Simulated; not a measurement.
**Computed properties of TaN**

TaN:
```
TaN
1.0
    2.92735     0.00000     0.00000
   -1.46367     2.53516     0.00000
    0.00000     0.00000     2.87542
Ta N
1 1
Direct
  0.00000   0.00000   0.00000
  0.66667   0.33333   0.50000
```

Space group P-6m2 (No. 187); conventional cell a = b = 2.927 Å, c = 2.875 Å, α = β = 90.00°, γ = 120.00°.

Method: DFT-HSE06 with PAW potentials. Structure relaxed to zero pressure with the same functional. Other levels are named where they apply.

### Cell and energy

* **Volume per atom**: 10.67 Å³
* **Density**: 15.17 g/cm³

### Electronic structure

- Electronic character: no gap, with almost no states at the Fermi level (zero-gap or semimetallic)

### Mechanics

- Bulk modulus (Birch–Murnaghan fit): 371 GPa
- Pressure derivative B′: 4.3

### Charges

- Bader charges: Ta +1.68, N -1.68 e

A made-up cell: these elements were put on the sites of a structure type; the Crystallography Open Database files this formula in space group No. 187, but the cells were not matched. It is not the usual bulk phase at ambient conditions, which is ε-TaN, another hexagonal structure. Symmetry was held in the HSE06 relaxation; its stability against distortions is not shown here. No spin polarisation was allowed. The hybrid run found no gap, on a coarse k-mesh. Scalar-relativistic: spin–orbit coupling is off unless named, which matters more the heavier the elements.

Potentials: the later of the program's two PAW sets.
